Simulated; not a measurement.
AlPt3C (anti-perovskite, Pm-3m) at seven volumes, PBE in a plane-wave PAW code, scaled uniformly. One row is withheld.

| V (Å³/atom) | P (GPa) |
|---|---|
| 13.263 | 24.52 |
| 13.700 | ? |
| 14.137 | 6.78 |
| 14.574 | 0.00 |
| 15.012 | -5.67 |
| 15.449 | -10.40 |
| 15.886 | -14.33 |

**Question.** Fit the shown pressures and predict the withheld one.

**Answer.** Third-order Birch–Murnaghan: P = (3/2)B₀(x^(7/2) − x^(5/2))[1 + (3/4)(B′ − 4)(x − 1)] with x = (V₀/V)^(2/3). Least squares on the six rows gives V₀ = 14.574 Å³/atom, B₀ = 205.9 GPa, B′ = 4.95. At V = 13.700, x = 1.0421 and P = 14.84 GPa. The run itself gave 14.87 GPa.

The start of the workflow was typed in or built on a structure type; neither database checked (COD, Materials Project) lists it. Whether it is the stable phase at ambient conditions was not checked. Symmetry was held in the PBE relaxation; whether a distortion lowers the energy is not shown. No spin polarisation was allowed. Its formation energy is positive at this level, so the cell may be metastable or incomplete. Scalar-relativistic: spin–orbit coupling is off unless named, which matters more the heavier the elements.

Potentials: the earlier of the program's two PAW sets.
